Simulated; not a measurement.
In r²SCAN in a plane-wave PAW code, Ti2AlC in the hexagonal phase (P6_3/mmc; Ti on 4f, Al on 2d, C on 2a) relaxes to a = 3.055 Å, c = 13.711 Å. C has 6 nearest neighbours from 2.10 Å (octahedral). Its formation energy from the elements is -0.79 eV/atom, with no fitted shifts.

Electronic character: metallic (no gap).

The bulk modulus is 146 GPa. The relaxed-ion elastic constants in GPa are C11 = 323, C12 = 65.1, C13 = 63.0, C33 = 292, C44 = 120. The elastic constants imply a Debye temperature near 754 K. The highest mode at Γ lies at 649 cm⁻¹. Bader charges are Ti +1.45, Al -0.83, C -2.07 e.

The workflow started from a Materials Project entry (that database holds measured and hypothetical structures alike); the Crystallography Open Database copy checked does not list it. Its standing as an ambient phase is unchecked. The cell was relaxed with r²SCAN under the symmetry of its start; of distortions, only those at the zone centre were tested. The run is not spin-polarised. As this level gives no gap, shear constants depend on the k-mesh and smearing (Fermi–Dirac, 0.1 eV here). As this level gives no gap, phonon frequencies hold no LO–TO term and depend on the k-mesh and smearing (Fermi–Dirac, 0.1 eV here). The references are the lowest solids computed at this level, not always the standard phases.

Potentials: the later of the program's two PAW sets.
